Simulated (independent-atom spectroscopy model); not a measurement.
# Electron backscattering and penetration of Ca₃Ga₂Pd₂

Material: Ca₃Ga₂Pd₂, density 4.956 g/cm³ (from a DFT-relaxed cell). Monte Carlo simulation with 6000 electron tracks, free-atom Dirac elastic cross sections and the Joy-Luo stopping power; no straggling, secondaries or channelling.

Beam tilt 0° from the normal.

```
beam (keV)  backscatter coefficient  mean exit energy / beam energy  depth holding 99 % of tracks (nm)  median deposition depth (nm)  radius holding 90 % of exits (nm)
         3                     0.33                            0.71                                 95                            29                                 47
        20                     0.33                            0.71                               1800                           570                               1000
        50                     0.33                            0.70                               8500                          2600                               4900
```

Run: 1.9 s of CPU time on 1 thread of Intel(R) Xeon(R) Processor @ 2.60GHz (shared host), peak memory 0.87 GiB.
